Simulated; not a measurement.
An elastic tensor (GPa, Voigt order, standard axes) from DFT-PBEsol with PAW potentials:

|  | 1 | 2 | 3 | 4 | 5 | 6 |
|---|---|---|---|---|---|---|
| 1 | 101 | 78.7 | 78.7 | 0.0 | 0.0 | 0.0 |
| 2 | 78.7 | 101 | 78.7 | 0.0 | 0.0 | 0.0 |
| 3 | 78.7 | 78.7 | 101 | 0.0 | 0.0 | 0.0 |
| 4 | 0.0 | 0.0 | 0.0 | 26.2 | 0.0 | 0.0 |
| 5 | 0.0 | 0.0 | 0.0 | 0.0 | 26.2 | 0.0 |
| 6 | 0.0 | 0.0 | 0.0 | 0.0 | 0.0 | 26.2 |

**Question.** Pick the material that matches.
(A) GaN, rock salt
(B) Cu3Au, Cu3Au type
(C) Ga2Au, fluorite or antifluorite type
(D) Al2Au, fluorite or antifluorite type

**Answer.** C, Ga2Au, fluorite or antifluorite type

Space group Fm-3m (fluorite or antifluorite type). The workflow started from an entry of the Crystallography Open Database (COD). Its standing as an ambient phase is unchecked. The cell was relaxed with PBEsol under the symmetry of its start; its stability against distortions is not shown here. As this level gives no gap, shear constants depend on the k-mesh and smearing (Fermi–Dirac, 0.1 eV here). Spin–orbit coupling is left out wherever it is not named.

Potentials: the later of the program's two PAW sets.
